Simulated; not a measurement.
Bi:
```xyz
2
Lattice="2.2912 1.3228 4.0552 -2.2912 1.3228 4.0552 0.0000 -2.6457 4.0552" Properties=species:S:1:pos:R:3 pbc="T T T"
Bi     0.0000     0.0000     2.8424
Bi     0.0000     0.0000     9.3232
```

Relaxed with PBE. Special points in fractions of this cell's reciprocal vectors: Γ (0.000, 0.000, 0.000); T (0.500, 0.500, 0.500); H2 (0.762, 0.238, 0.500); H0 (0.500, -0.238, 0.238); L (0.500, 0.000, 0.000); S0 (0.369, -0.369, 0.000); S2 (0.631, 0.000, 0.369); F (0.500, 0.000, 0.500).

**Question.** List the band energies nearest the Fermi level at these points for plane-wave PAW PBE.

**Answer.** In eV from the Fermi level; about four levels below and three above (degenerate sets whole), none deeper than 8.9 eV; points with the same levels are listed once.

```
k                     below           above
--  -----------------------  --------------
Γ   -7.62 -1.48 -1.09 -1.09  2.41 2.86 2.86
T         -0.86 -0.53 -0.53  0.75 0.79 0.79
H2        -3.85 -3.75 -0.48  0.80 4.88 4.88
L   -1.38 -1.13 -0.30 -0.20  0.53 1.08 7.30
S0        -4.11 -2.37 -2.34  2.75 2.95 4.82
F         -4.42 -2.88 -2.68  2.42 4.68 5.27
```

Space group R-3m (A7 (α-As type)). Symmetry was held in the PBE relaxation. The Fermi level of a semimetal is unsure by some 0.05 eV on such meshes. Spin–orbit coupling is left out wherever it is not named.

Potentials: the later of the program's two PAW sets.
